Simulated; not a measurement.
SiRu (CsCl type, Pm-3m) at seven volumes, PBEsol in a plane-wave PAW code, scaled uniformly. One row is withheld.

```csv
V (Å³/atom),P (GPa)
11.206,32.59
11.575,19.79
11.945,9.05
12.314,0.00
12.683,-7.60
13.053,-14.11
13.422,?
```

Question: Fit the shown pressures and predict the withheld one.

Answer: P = (3/2)B₀(x^(7/2) − x^(5/2))[1 + (3/4)(B′ − 4)(x − 1)] with x = (V₀/V)^(2/3). Least squares on the six rows gives V₀ = 12.314 Å³/atom, B₀ = 277 GPa, B′ = 4.68. At V = 13.422, x = 0.9442 and P = -19.52 GPa. The run itself gave -19.44 GPa.

The first step of the workflow began from a Materials Project structure, measured or hypothetical; the Crystallography Open Database copy checked does not list it. Its standing as an ambient phase is unchecked. The PBEsol relaxation kept the symmetry of its start; its stability against distortions is not shown here. No spin polarisation was allowed.

Potentials: the later of the program's two PAW sets.
